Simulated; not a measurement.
**From formation energies to a reaction energy: Al4Ni**

These are results of DFT PBE, scalar-relativistic, plane waves, PAW, not measurements. Settings: cutoff 420 eV, Γ-centred meshes spaced at most about 0.3 Å⁻¹, and about 0.25 Å⁻¹ or finer for metals (2π included), Gaussian smearing. No spin polarisation.

The zero of energy is the elements' standard structures at the same level; no fitted shifts are applied.

Temperature and zero-point effects are left out.

A trial structure of Al4Ni (reached from: random cell; relaxed: space group P6/mmm (No. 191), a = 4.336 Å, c = 5.398 Å) has a formation energy of 0.210 eV/atom. At its composition the lowest mixture among the elements and 8 reference phases computed alike (others may be missing) consists of these:

```csv
phase,source,ΔE_f (eV/atom)
Al (solid),element,0.000
Al3Ni (Pnma),Materials Project,-0.406
```

**Question.** Write the balanced decomposition and find its energy per atom, per formula unit and per mole of formula units.

**Answer.** Balancing Al and Ni gives Al4Ni → Al + Al3Ni. The left side holds 5 atoms, and the products take 1/5 (Al) and 4/5 (Al3Ni) of them. The mixture therefore lies at 1/5 × (0.000) + 4/5 × (-0.406) = -0.325 eV/atom. The reaction energy is -0.325 − (0.210) = -0.535 eV/atom. Times 5 atoms that is -2.675 eV per Al4Ni, and times 96.485 it is -258 kJ per mole of Al4Ni. Decomposition is downhill, so the trial structure is unstable against this mixture.
